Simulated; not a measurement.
CsGeI3:
Space group R3m, hexagonal axes (No. 160); a = b = 8.505 Å, c = 10.860 Å, α = β = 90.00°, γ = 120.00°

```json
[
 {"atom": "Cs", "site": "3a", "symmetry": "3m", "x": "0.0000", "y": "0.0000", "z": "0.5972"},
 {"atom": "Ge", "site": "3a", "symmetry": "3m", "x": "0.0000", "y": "0.0000", "z": "0.1267"},
 {"atom": "I", "site": "9b", "symmetry": ".m", "x": "0.3287", "y": "0.1643", "z": "0.2547"}
]
```
(The calculation used a cell of 5 atoms; values per cell refer to that cell.)

Relaxed at zero pressure with the unnamed program at the PBE level (PAW).

Q: The volume is lowered by 9 % and shape and atoms relax at that volume. What pressure results, and how do the axes share the change?

A: 1.1 GPa; a -2.2 %, b -2.2 %, c -4.8 %; the energy rises by 12 meV/atom.

Q: Give the new structure.

A: 
Space group R3m, hexagonal axes (No. 160); a = 8.3150 Å, b = 8.3150 Å, c = 10.3394 Å, α = 90.00°, β = 90.00°, γ = 120.00°

```
atom  site  symmetry       x       y       z
----  ----  --------  ------  ------  ------
Cs      3a        3m  0.0000  0.0000  0.5947
Ge      3a        3m  0.0000  0.0000  0.1167
I       9b        .m  0.3338  0.1669  0.2589
```

The phase is kept; no other phase was compared at this pressure.

The first step of the workflow began from a Materials Project structure, measured or hypothetical; the Crystallography Open Database files this formula in space group No. 160, but the cells were not matched. Its standing as an ambient phase is unchecked. Symmetry was held in the PBE relaxation; its stability against distortions is not shown here. Scalar-relativistic: spin–orbit coupling is off unless named, which matters more the heavier the elements.

Potentials: the later of the program's two PAW sets.
